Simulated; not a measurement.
Input:

YN:
```
CELL_PARAMETERS angstrom
      0.00000     2.44787     2.44787
      2.44787     0.00000     2.44787
      2.44787     2.44787     0.00000
ATOMIC_POSITIONS crystal
  Y  0.00000 0.00000 0.00000
  N  0.50000 0.50000 0.50000
```

This is the r²SCAN-relaxed structure.

Q: All from the unnamed program at the r²SCAN level (PAW), unless another level is named. Predict the electron effective mass.

A: 0.15, 0.15, 1.3 mₑ (principal values).

Q: What about the band gap?

A: 0.58 eV (indirect).

Q: What about the hole effective mass, band 3 of 3 at the edge?

A: 0.17 along [100], 0.23 along [110], 0.27 along [111] (mₑ).

Q: Predict the hole effective mass with spin–orbit coupling, band 2 of 2 at the edge.

A: 0.24 along [100], 0.28 along [110], 0.31 along [111] (mₑ).

Q: Give the Z2 indices of the occupied bands with spin–orbit coupling.

A: 0;(000).

Q: Next, the weight of the conduction-edge state by species (Voronoi cells)?

A: Y 67 %, N 33 %.

Space group Fm-3m (rock salt). The r²SCAN relaxation kept the symmetry of its start. No spin polarisation was allowed. Scalar-relativistic: spin–orbit coupling is off unless named, which matters more the heavier the elements.

Potentials: the later of the program's two PAW sets.
